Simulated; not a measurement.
InAgSe₂ (chalcopyrite)

```xyz
8
Lattice="-3.0303 3.0303 5.9430 3.0303 -3.0303 5.9430 3.0303 3.0303 -5.9430" Properties=species:S:1:pos:R:3 pbc="T T T"
Ag     0.0000     3.0303     2.9715
Ag     0.0000     0.0000     0.0000
In     3.0303     0.0000     2.9715
In     0.0000     0.0000     5.9430
Se     1.5151     1.5133    -1.4857
Se     1.5151     1.5170     4.4572
Se     1.5170    -1.5151     7.4287
Se     1.5133     4.5454     1.4857
```

The slice is a (100) plane (indices of the conventional cell) through the point (0.750, 0.250, 0.500) (fractional), spanned by u = [101] and v = [110] in vectors of this cell: u (6.06 Å) and v (11.89 Å, at 90° to u). It covers one period; positions are fractions (u, v).

The numbers are results of PBEsol (plane waves to 420 eV, PAW, scalar-relativistic), not measurements. k mesh 8×8×8. Near the nuclei the fields are pseudised (PAW); where an atom keeps semicore shells as valence, they peak there. InAgSe2 was relaxed with its symmetry unable to fall. Relaxed InAgSe2 has the space group of a phase filed in the COD or a table of measured cells, and wasn't matched to it further.

Q: Predict the map of the valence electron density on the slice.

A: 
```
|%*-:. .:-*|
|=--::.::--|
|.::--=--::|
| .:-*%*-:.|
|  .=%@%=. |
| .:-*%*-:.|
|:::--=--::|
|---::.::--|
|#+-:. .:-+|
|@#-.   .-#|
|#+-:. .:-+|
|---:::::--|
|:::-----::|
| .:-+#+-:.|
|  .-#@#-. |
| .:-+#+-:.|
|.::-----::|
|=--:::::--|
|%*-:. .:-*|
|@%=.   .=%|
```
Scale: ten equal steps from -1.95 (start of ' ') to 1.32 (end of '@'), in the order ' .:-=+*#%@'. Values: log₁₀ of the valence density in e/Å³. The map has 10 points along u (one character each, u = 0 at the left) and 20 along v (v = 0 in the bottom row). The scale is logarithmic, as a density can span decades between atoms and voids.
